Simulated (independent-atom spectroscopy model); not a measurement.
**X-ray reflectivity of GaN / Ni / W / NbN / Si**

Calculated: specular X-ray reflectivity by Parratt recursion with Névot-Croce roughness and Henke factors; no beam divergence or background; θ is the grazing angle of incidence, not 2θ. Photon energy 8047.8 eV; layers from the top.

```
layer  density (g/cm³)  thickness (nm)  roughness of its top (nm)
  GaN             5.87            2.62                       0.52
   Ni             7.86            14.9                       0.85
    W             18.6            21.3                       0.93
  NbN             8.32            13.7                          1
   Si             2.33       substrate                       0.67
```

(θ (°), log₁₀ R): (0.070, 0.00), (0.090, 0.00), (0.110, -0.01), (0.130, -0.01), (0.150, -0.01), (0.170, -0.01), (0.190, -0.01), (0.210, -0.01), (0.230, -0.02), (0.250, -0.02), (0.270, -0.02), (0.290, -0.02), (0.310, -0.03), (0.330, -0.04), (0.350, -0.05), (0.370, -0.07), (0.390, -0.11), (0.410, -0.26), (0.430, -0.50), (0.450, -0.29), (0.470, -0.20), (0.490, -0.22), (0.510, -0.30), (0.530, -0.50), (0.550, -0.85), (0.570, -1.21), (0.590, -1.22), (0.610, -1.10), (0.630, -1.13), (0.650, -1.29), (0.670, -1.69), (0.690, -2.15), (0.710, -2.00), (0.730, -1.97), (0.750, -2.03), (0.770, -2.02), (0.790, -2.22), (0.810, -2.70), (0.830, -2.47), (0.850, -2.21), (0.870, -2.26), (0.890, -2.49), (0.910, -2.69), (0.930, -2.94), (0.950, -3.29), (0.970, -3.19), (0.990, -3.23), (1.010, -4.17), (1.030, -3.26), (1.050, -2.68), (1.070, -2.57), (1.090, -2.81), (1.110, -3.43), (1.130, -3.81), (1.150, -3.60), (1.170, -3.98), (1.190, -6.08), (1.210, -4.20), (1.230, -4.24), (1.250, -4.01)

The reflectivity stays below one half from 0.53° on. Away from its ends the grid shows 9 minima deeper than 0.02 in log₁₀ R, and log₁₀ R is -4.0 at 1.25°.
